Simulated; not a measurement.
Sr2BBrN2 in space group R-3m (No. 166; Sr on 6c, B on 3b, Br on 3a, N on 6c) under volume change, plane-wave PAW r²SCAN, shape and atoms relaxed at each volume.

| V (Å³/atom) | E − E(relaxed) (meV/atom) | P (GPa) | gap on the k-mesh (eV) |
|---|---|---|---|
| 19.770 | ? | ? | ? |
| 20.422 | 13.5 | 3.51 | 3.02 |
| 21.073 | 3.2 | 1.61 | 2.93 |
| 21.725 | 0.0 | 0.01 | 2.84 |
| 22.377 | 2.8 | -1.34 | 2.75 |
| 23.029 | ? | ? | ? |
| 23.680 | 22.6 | -3.42 | 2.60 |

Task: Some entries are withheld; supply them.

Result: 
- 23.029, E − E(relaxed) (meV/atom): 10.6
- 23.029, P (GPa): -2.47
- 23.029, gap on the k-mesh (eV): 2.67
- 19.770, E − E(relaxed) (meV/atom): 32.3
- 19.770, P (GPa): 5.77
- 19.770, gap on the k-mesh (eV): 3.12

Task: What does a third-order Birch–Murnaghan fit give for V₀, B₀ and B′?

Result: V₀ = 21.73 Å³/atom, B₀ = 48.8 GPa, B′ = 4.7.

Task: How does the gap respond to pressure near equilibrium?

Result: dE_g/d ln V ≈ -2.9 eV, so dE_g/dP = −(dE_g/d ln V)/B₀ ≈ 60 meV/GPa (for the gap sampled on this mesh).

The workflow started from a Materials Project entry (that database holds measured and hypothetical structures alike); the Crystallography Open Database copy checked does not list it. Its standing as an ambient phase is unchecked. The r²SCAN relaxation kept the symmetry of its start; whether a distortion lowers the energy is not shown. Scalar-relativistic: spin–orbit coupling is off unless named, which matters more the heavier the elements.

Potentials: the later of the program's two PAW sets.
